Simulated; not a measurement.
Pr:
```
CELL_PARAMETERS angstrom
     -2.08561     2.08561     2.08561
      2.08561    -2.08561     2.08561
      2.08561     2.08561    -2.08561
ATOMIC_POSITIONS crystal
  Pr 0.00000 0.00000 0.00000
```
Starting moments (μB, in the order of the atoms Pr): 2.9.

Relaxed with r²SCAN+D4. Special points in fractions of this cell's reciprocal vectors: Γ (0.000, 0.000, 0.000); H (0.500, -0.500, 0.500); N (0.000, 0.000, 0.500); P (0.250, 0.250, 0.250).

List the band energies nearest the Fermi level at these points for r²SCAN+D4 (plane waves, PAW).

In eV from the Fermi level; about four levels below and three above (degenerate sets whole), none deeper than 8.9 eV; points with the same levels are listed once.

```csv
k,below,above
Γ ↑,-4.08 -0.42 -0.42 -0.42,1.72 1.72 1.72
H ↑,-2.08 -2.08 -0.01 -0.01 -0.01,1.61 1.61 1.61
N ↑,-0.33 -0.16 -0.12 -0.09,1.53 1.66 1.78
P ↑,-0.14 -0.14 -0.14,0.13 0.13 0.13
Γ ↓,-3.19,2.53 2.53 2.53
H ↓,-1.50 -1.50,2.43 2.55 2.55 2.55
N ↓,-1.33,0.73 2.27 2.47
P ↓,–,0.99 0.99 0.99
```

Space group Im-3m (bcc (W type)). The workflow started from an entry of the Crystallography Open Database (COD), which files this formula under 3 space groups. It is not the phase usual at ambient conditions (space group No. 194). The r²SCAN+D4 relaxation kept the symmetry of its start; whether a distortion lowers the energy is not shown. Spin order of the final state: ferromagnetic, the only order run, not a proven ground state. The cell computed holds one magnetic atom, so no antiferromagnetic order was within reach. The volume moved by 31 % from the start of the relaxation. Caveat: open 4f shells can settle in a state that is not the lowest. Other orbital occupations within this spin state were not tried. No Hubbard U is applied. The pairwise dispersion correction was not fitted to metals. Scalar-relativistic: spin–orbit coupling is off unless named, which matters more the heavier the elements.

Potentials: the later of the program's two PAW sets.
